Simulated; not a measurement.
Ga$_{4}$P$_{3}$N in space group P-43m (No. 215; Ga on 4e, N on 1a, P on 3c) at seven volumes, the unnamed program at the PBE level (PAW), atoms relaxed at each in a fixed cubic cell. One row is withheld.

```csv
V (Å³/atom),P (GPa)
16.646,10.50
17.195,?
17.744,2.96
18.293,0.02
18.842,-2.47
19.390,-4.56
19.939,-6.32
```

Problem. Fit the shown pressures and predict the withheld one.

Solution. Third-order Birch–Murnaghan: P = (3/2)B₀(x^(7/2) − x^(5/2))[1 + (3/4)(B′ − 4)(x − 1)] with x = (V₀/V)^(2/3). Least squares on the six rows gives V₀ = 18.297 Å³/atom, B₀ = 89.51 GPa, B′ = 4.55. At V = 17.195, x = 1.0423 and P = 6.41 GPa. The run itself gave 6.42 GPa.

The start of the workflow was typed in or built on a structure type; neither database checked (COD, Materials Project) lists it. Whether it is the stable phase at ambient conditions was not checked. The PBE relaxation kept the symmetry of its start; its stability against distortions is not shown here.

Potentials: the earlier of the program's two PAW sets.
